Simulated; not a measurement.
The relaxed structure here is a generated cell of AlP: the first start was made by placing the elements on the sites of a structure type, and the end was not matched to a known phase here, so it may be hypothetical. Known forms of AlP include space group No. 216.

One stationary structure of AlP. Level of theory: PBE (plane waves to 420 eV, PAW, scalar-relativistic).

```
CELL_PARAMETERS angstrom
      4.08337     0.00000     0.00000
     -2.04168     3.53630     0.00000
      0.00000     0.00000     5.51138
ATOMIC_POSITIONS crystal
  Al 0.33333 0.66667 0.25000
  Al 0.66667 0.33333 0.75000
  P  0.33333 0.66667 0.75000
  P  0.66667 0.33333 0.25000
```

Find the space group and the Wyckoff positions (tolerance 0.01 Å).

Space group P6₃/mmc (No. 194); a = 4.083 Å, b = 4.083 Å, c = 5.511 Å, α = 90.00°, β = 90.00°, γ = 120.00°

| atom | site | symmetry | x | y | z |
|---|---|---|---|---|---|
| Al | 2c | -6m2 | 0.3333 | 0.6667 | 0.2500 |
| P | 2d | -6m2 | 0.6667 | 0.3333 | 0.2500 |

Give the shortest distances between elements (the closest pairs, up to four, under 3.6 Å).

Al–P 2.36 Å.

- Volume per atom: 19.90 Å³
- Band gap: no gap (metallic)
- Density of states at the Fermi level: about 0.10 states/eV/atom (0.05 eV Fermi–Dirac broadening, 13×13×9 k-mesh)

No spin polarisation in the result.

The run could not lose the symmetry of its start: the end is stationary, and may be a saddle point rather than a minimum.

All atoms sit on sites fixed by symmetry, so only the cell could relax.
